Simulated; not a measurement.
SnS (rock salt, Fm-3m) under volume change, DFT-PBE with PAW potentials, scaled uniformly.

| V (Å³/atom) | E − E(relaxed) (meV/atom) | P (GPa) |
|---|---|---|
| 22.707 | 42.5 | 6.38 |
| 23.456 | ? | ? |
| 24.204 | 4.8 | 1.92 |
| 24.953 | 0.0 | 0.16 |
| 25.701 | 2.9 | -1.36 |
| 26.450 | 12.4 | -2.67 |
| 27.199 | ? | ? |

**Question.** Some entries are withheld; supply them.

**Answer.** 
- 23.456, E − E(relaxed) (meV/atom): 18.4
- 23.456, P (GPa): 3.98
- 27.199, E − E(relaxed) (meV/atom): 27.5
- 27.199, P (GPa): -3.79

**Question.** What does a third-order Birch–Murnaghan fit give for V₀, B₀ and B′?

**Answer.** V₀ = 25.02 Å³/atom, B₀ = 53.8 GPa, B′ = 4.1.

The start of the workflow was typed in or built on a structure type; the Crystallography Open Database files this formula in space group No. 225, but the cells were not matched. It is not the phase usual at ambient conditions (space group No. 62). The cell keeps a stress of up to 0.2 GPa. The cell was relaxed with PBE under the symmetry of its start; whether a distortion lowers the energy is not shown. The volume moved by 17 % from the start of the relaxation. Spin–orbit coupling is left out wherever it is not named.

Potentials: the earlier of the program's two PAW sets.
